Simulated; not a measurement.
Unnamed-code input:

Unnamed-code input:
```yaml
crystal:
  lattice:
    - [2.4695269896, -4.3347115026, 0.0]
    - [2.4695269896, 4.3347115026, 0.0]
    - [0.0, 0.0, 8.1114067329]
  atoms:
    - { symbol: Rb, position: [0.8371197164, 0.1628802836, 0.75] }
    - { symbol: Rb, position: [0.1628802836, 0.8371197164, 0.25] }
kpoints:
  mp_grid: { grid: [10, 10, 5] }
basis: { xc_grid: 2 }
hamiltonian:
  xc: pbesol
  pseudopotentials: { kind: paw }
scf:
  occupations: { method: gaussian, width: 0.1 }
relax:
  f_tol: 0.01
  max_steps: 60
  cell: { stress_tol: 0.004 }
output: { eigenvalues: true }
```

Output (shortened):

```
Relaxation: its limit of steps is 60 (relax.max_steps)
Pseudopotentials: kind: paw
Pseudopotential: Rb, paw, valence charge 9
Functional definition: PBEsol
Crystal: 2 atoms, lattice volume = 173.660 Å³
Basis set: ecut = 420 eV, 3401 PW (Γ), exchange–correlation on 72×72×120 points (8 copies of the dense FFT grid, shifted against one another)
Bands: 13, of which v1, the nominal top of the filled ones, is band 9 counted from 1 (8 counted from 0)
Symmetry: 8 space group operations
Space group: Cmcm (ITA 63), of the structure as read, at distance tolerance 5.6e-5 Å
k-points: 93 of 500
PAW frozen core: Rb, regenerated for the run's functional, and the local potential with it
Initial wavefunctions: pseudopotential atomic-orbital guess
Eigensolver: davidson
Functional: x = pbesol(κ = 0.804, μ = 0.12345679012345678), c = pbesol(β = 0.046)
all-band conjugate gradients solve this SCF's bands
SCF 1 converged in 6 iterations: F = -6433.990478 eV  dr2 = 6.63e-9
relax step   1: F+E_penalty+E_count = -6433.99047814 eV  Δ(F+E_penalty+E_count) = +0.000e0 eV  max|allowed force component| = 1.331e-3 eV/Å  Δτ_max = 0.0000 Å  P = -0.005 GPa  Ω = 173.660 Å³  (6 SCF iters, dr2 threshold 1.00e-7 eV, accepted)
density extrapolation: transplant  |δρ|_rms = 1.975e-3 e/Å³  SAD shift = 3.764e-4 e/Å³
Crystal: 2 atoms, lattice volume = 173.632 Å³
Initial density: handed on by an earlier stage of this run
Initial wavefunctions: those handed on with the density
SCF 2 converged in 4 iterations: F = -6433.990490 eV  dr2 = 5.91e-11
relax step   2: F+E_penalty+E_count = -6433.99048951 eV  Δ(F+E_penalty+E_count) = -1.137e-5 eV  max|allowed force component| = 1.294e-3 eV/Å  Δτ_max = 0.0008 Å  P = -0.004 GPa  Ω = 173.632 Å³  energy of the carried Pulay correction = +4.288e-8 eV  (4 SCF …
density extrapolation: transplant  |δρ|_rms = 1.976e-3 e/Å³  SAD shift = 7.217e-3 e/Å³
Crystal: 2 atoms, lattice volume = 173.202 Å³
Basis set: ecut = 420 eV, 3389 PW (Γ), exchange–correlation on 72×72×120 points (8 copies of the dense FFT grid, shifted against one another)
SCF 3 converged in 6 iterations: F = -6433.990589 eV  dr2 = 1.09e-10
relax step   3: F+E_penalty+E_count = -6433.99058872 eV  Δ(F+E_penalty+E_count) = -9.921e-5 eV  max|allowed force component| = 5.211e-4 eV/Å  Δτ_max = 0.0152 Å  P = +0.003 GPa  Ω = 173.202 Å³  energy of the carried Pulay correction = +6.915e-7 eV  (6 SCF …
density extrapolation: transplant  |δρ|_rms = 1.980e-3 e/Å³  SAD shift = 1.282e-3 e/Å³
Crystal: 2 atoms, lattice volume = 173.223 Å³
Basis set: ecut = 420 eV, 3397 PW (Γ), exchange–correlation on 72×72×120 points (8 copies of the dense FFT grid, shifted against one another)
SCF 4 converged in 5 iterations: F = -6433.990594 eV  dr2 = 3.23e-11
relax step   4: F+E_penalty+E_count = -6433.99059383 eV  Δ(F+E_penalty+E_count) = -5.113e-6 eV  max|allowed force component| = 3.064e-4 eV/Å  Δτ_max = 0.0028 Å  P = +0.003 GPa  Ω = 173.223 Å³  energy of the carried Pulay correction = +6.595e-7 eV  (5 SCF …
density extrapolation: transplant  |δρ|_rms = 1.980e-3 e/Å³  SAD shift = 4.834e-3 e/Å³
Crystal: 2 atoms, lattice volume = 173.390 Å³
SCF 5 converged in 6 iterations: F = -6433.990608 eV  dr2 = 3.59e-11
relax step   5: F+E_penalty+E_count = -6433.99060828 eV  Δ(F+E_penalty+E_count) = -1.445e-5 eV  max|allowed force component| = 4.149e-4 eV/Å  Δτ_max = 0.0104 Å  P =  0.000 GPa  Ω = 173.390 Å³  energy of the carried Pulay correction = +4.075e-7 eV  (6 SCF …
density extrapolation: transplant  |δρ|_rms = 1.978e-3 e/Å³  SAD shift = 1.313e-3 e/Å³
Crystal: 2 atoms, lattice volume = 173.459 Å³
SCF 6 converged in 5 iterations: F = -6433.990613 eV  dr2 = 3.21e-11
relax step   6: F+E_penalty+E_count = -6433.99061282 eV  Δ(F+E_penalty+E_count) = -4.537e-6 eV  max|allowed force component| = 4.694e-4 eV/Å  Δτ_max = 0.0028 Å  P = -0.001 GPa  Ω = 173.459 Å³  energy of the carried Pulay correction = +3.028e-7 eV  (5 SCF …
density extrapolation: transplant  |δρ|_rms = 1.977e-3 e/Å³  SAD shift = 8.997e-4 e/Å³
Crystal: 2 atoms, lattice volume = 173.507 Å³
Basis set: ecut = 420 eV, 3393 PW (Γ), exchange–correlation on 72×72×120 points (8 copies of the dense FFT grid, shifted against one another)
SCF 7 converged in 5 iterations: F = -6433.990618 eV  dr2 = 1.62e-11
relax step   7: F+E_penalty+E_count = -6433.99061771 eV  Δ(F+E_penalty+E_count) = -4.890e-6 eV  max|allowed force component| = 2.576e-4 eV/Å  Δτ_max = 0.0018 Å  P = -0.002 GPa  Ω = 173.507 Å³  energy of the carried Pulay correction = +2.298e-7 eV  (5 SCF …
density extrapolation: transplant  |δρ|_rms = 1.976e-3 e/Å³  SAD shift = 3.374e-4 e/Å³
Crystal: 2 atoms, lattice volume = 173.474 Å³
SCF 8 converged in 5 iterations: F = -6433.990619 eV  dr2 = 6.25e-12
relax step   8: F+E_penalty+E_count = -6433.99061906 eV  Δ(F+E_penalty+E_count) = -1.349e-6 eV  max|allowed force component| = 4.170e-5 eV/Å  Δτ_max = 0.0007 Å  P = -0.002 GPa  Ω = 173.474 Å³  energy of the carried Pulay correction = +2.802e-7 eV  (5 SCF …
Crystal: 2 atoms, lattice volume = 173.474 Å³
Initial wavefunctions: pseudopotential atomic-orbital guess (no wavefunctions were taken with the density)
SCF 9 converged in 6 iterations: F = -6433.990619 eV  dr2 = 3.02e-14
relax step   9: F+E_penalty+E_count = -6433.99061897 eV  Δ(F+E_penalty+E_count) = +8.602e-8 eV  max|allowed force component| = 4.156e-5 eV/Å  Δτ_max = 0.0000 Å  P = -0.002 GPa  Ω = 173.474 Å³  stress off target by 2.04e-3 GPa  SCF on the basis re-selected at …
SCF converged after 6 iterations
Stability not checked: this state was not tested for a lower state beside it, because too few of the mixer's solves of this state at the end of the SCF gave a …
Free energy (F): -6433.990619 eV
Harris-Foulkes:  -6433.990619 eV  (|F-HF|=2.73e-12)
Internal energy: -6433.980829 eV  (E = F + TS)
E sigma→0 (E₀):  -6433.985724 eV
Entropy (-TS):   -0.009790 eV (-4.895 meV/atom)
Fermi energy:    2.068904 eV
--- Per-component energies (eV) ---
  E_band       = -234.312912
  E_kinetic    = 381.752306
  E_local      = -1400.880830  (includes V_loc(G=0)·N_el)
  E_nonlocal   = 350.344617
  E_hartree    = 389.667213
  E_xc         = -255.544417
  E_vxc        = -268.592432  (∫ρ·V_xc dr)
  E_paw        = -5138.561967  (= ΣΔE_a)
  E_vpaw       = -76.270997  (= ΣTr[D̂ρ^β])
  E_aug_tail   = -0.000002  (compensation charges beyond the density's cutoff)
  E_ewald      = -761.005089
  E_core_change = 0.247341  (= ΣΔE_core)
  E_smearing   = -0.009790  (= −TS)
  E_closure    =  0.000000  (closes the sum)
  Σ components = -6433.990619   (vs F -6433.990619, Δ=0.00e0)
--- Forces (eV/Å), atoms counted from 1 ---
  atom   1  Rb     0.00000000    -0.00004156     0.00000000
  atom   2  Rb     0.00000000     0.00004156     0.00000000
  max |Σ_I F_I| component: 0.0 eV/Å
--- Stress (GPa, compression-positive) ---
       -0.001678       0.000000       0.000000
        0.000000      -0.002037       0.000000
        0.000000       0.000000      -0.001189
  P = ⅓ Tr σ = -0.0016 GPa (-0.016 kbar)
  The stress holds the Pulay correction. Without it, at fixed plane waves, as pw.x and ABINIT print it: P = -0.0019 GPa
  The stress includes an estimate of the error left by incomplete SCF convergence (largest component  0.0000 GPa; it does not cover the PAW one-centre terms).
--- Band table (eV; the first three rows and the last of 93) ---
  k-point 0: bands = ["-26.7452", "-26.7402", "-10.9000", "-10.8024", "-10.8024", "-10.7864", "-10.7864", "-10.7854", "0.0359", "2.2122", "2.7837", "5.5799", "5.5801"]
  k-point 1: bands = ["-26.7447", "-26.7407", "-10.8893", "-10.8008", "-10.8008", "-10.7966", "-10.7880", "-10.7879", "0.1537", "1.6853", "3.3273", "5.4286", "5.5547"]
  k-point 2: bands = ["-26.7434", "-26.7419", "-10.8611", "-10.8257", "-10.7969", "-10.7969", "-10.7919", "-10.7919", "0.4954", "1.0268", "4.0682", "4.8029", "5.5664"]
  k-point 92: bands = ["-26.7398", "-26.7393", "-10.8959", "-10.8893", "-10.8218", "-10.8186", "-10.8114", "-10.8104", "2.3869", "2.4869", "3.0299", "3.1118", "4.4595"]
  band table: 13 of 13 bands, residual norms ≤ 1.0e-3 eV
--- Relaxed structure (8 steps of the walk, 8 accepted, 1 SCFs on fresh bases) ---
  F+E_penalty+E_count = -6433.99061897 eV   max|allowed force component| = 4.156e-5 eV/Å   (the final SCF, on the basis selected at the relaxed cell)
to start a new deck from the relaxed geometry:
  cell:  # Å, volume = 173.4738 Å³
    - [2.489524052591497, -4.3122359235603795, 0.0]
    - [2.489524052591497, 4.3122359235603795, 0.0]
    - [0.0, 0.0, 8.07951062320143]
  atoms:
    - { symbol: Rb, position: [0.8333052905951095, 0.16669470940489056, 0.7499999999999999] }
    - { symbol: Rb, position: [0.16669470940489056, 0.8333052905951095, 0.25] }
```

Cost: around 80 core-seconds (rough) on shared cores.

Space group P6_3/mmc (hcp (Mg type)). The workflow started from a Materials Project entry (that database holds measured and hypothetical structures alike); the Crystallography Open Database copy checked does not list it. It is not the phase usual at ambient conditions (space group No. 229). The start was an orthorhombically distorted hcp cell (Cmcm), which the PBEsol relaxation brought to P6_3/mmc within its tolerances; whether another distortion lowers the energy is not shown. Scalar-relativistic: spin–orbit coupling is off unless named, which matters more the heavier the elements.

Potentials: the later of the program's two PAW sets.

The unnamed code is a plane-wave DFT program.
